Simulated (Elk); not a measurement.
**Along the shortest VPt bond**

```
CELL_PARAMETERS angstrom
1.37178 0.79200 4.46449
-1.37178 0.79200 4.46449
0.00000 -1.58399 4.46449
ATOMIC_POSITIONS crystal
V 0.50000 0.50000 0.50000
Pt 0.00000 0.00000 0.00000
```

Atoms are numbered in the order listed.

Conventional cell: a = 2.744 Å, b = 2.744 Å, c = 13.393 Å, α = 90.00°, β = 90.00°, γ = 120.00°. V (atom 1) has 6 Pt at 2.74 Å and 6 V at 2.74 Å as nearest neighbours. Around Pt (atom 2) lie 6 V at 2.74 Å and 6 Pt at 2.74 Å.

The cell is the one relaxed in the Materials Project (mp-1216236), not relaxed further here; entries there can be hypothetical.

Spin polarisation is left out, and whether a magnetic state lies lower isn't shown here.

No spin–orbit coupling, which matters for the heavy atoms here.

The calculation used DFT, PBE, all-electron APW+lo, Dirac cores, scalar-relativistic bands in Elk 11.2.3 with local patches.

Settings: a Γ-centred 12×12×12 k mesh, Fermi–Dirac smearing of 0.0816 eV, R·Kmax = 8 on the mean sphere radius, lmax = 10, no spin polarisation; no run of a second program bears this one out, and levels, gaps and moments can depend on Elk's basis and start.

The line runs from the nucleus of Pt2 to its nearest neighbour, V1 or a periodic image of it, 2.737 Å away.

Sphere radii: V 2.05, Pt 2.39 bohr.

The ELF can kink where the line crosses a sphere's surface.

Rows next to the minimum are withheld:

```csv
x (Å),density (e/Å³),ELF
0.093,2150,0.70
0.186,369,0.61
0.278,117,0.61
0.371,32.8,0.33
0.464,15.2,0.44
0.557,8.68,0.60
0.649,5.03,0.61
0.742,2.94,0.54
0.835,1.78,0.45
0.928,1.14,0.38
1.021,0.777,0.35
1.113,0.568,0.34
1.948,1.03,0.36
2.041,1.87,0.58
2.134,3.47,0.75
2.227,6.23,0.81
2.320,10.1,0.76
2.412,13.9,0.33
2.505,30.4,0.20
2.598,212,0.84
```

**Question.** What are the place and value of the density minimum between the two nuclei?

**Answer.** 0.3 e/Å³, about 1.53 Å from Pt2, where the ELF is 0.21.

Time and hardware: the Elk run behind this (2 atoms in its input) needed 3.8 min on one thread (processor not recorded).
